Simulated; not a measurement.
Phonons of a relaxed structure of Ti by density-functional perturbation theory (low response-accuracy setting, no LO–TO term) at Γ and zone-boundary points with q components 0 or ½ of the primitive reciprocal vectors. Method: r2SCAN (plane waves to 500 eV, PAW, scalar-relativistic). Γ-centred k-mesh 14×14×8, Fermi–Dirac smearing 0.05 eV. The values are rounded to 5 cm⁻¹; in metals and narrow-gap cells they move by 10 % and more with mesh and smearing.

```xyz
2
Lattice="2.9359 0.0000 0.0000 -1.4680 2.5426 0.0000 0.0000 0.0000 4.6362" Properties=species:S:1:pos:R:3 pbc="T T T"
Ti     0.0000     1.6951     1.1591
Ti     1.4680     0.8475     3.4772
```

Space group P6₃/mmc (No. 194), hcp (Mg type).

| q | wavenumbers (cm⁻¹; i marks imaginary) |
|---|---|
| Γ | 0 (×3), 145 (×2), 170 |
| M (½, 0, 0) | 115, 120, 215, 240, 255, 265 |
| A (0, 0, ½) | 105 (×4), 195 (×2) |
| L (½, 0, ½) | 185 (×2), 195 (×2), 290 (×2) |

Problem. What do these wavenumbers say about the structure?

Solution. No instability shows at these points (nothing beyond 15i cm⁻¹, the threshold used here). Other wavevectors were not sampled, so this does not prove stability.

No spin polarisation in the result.
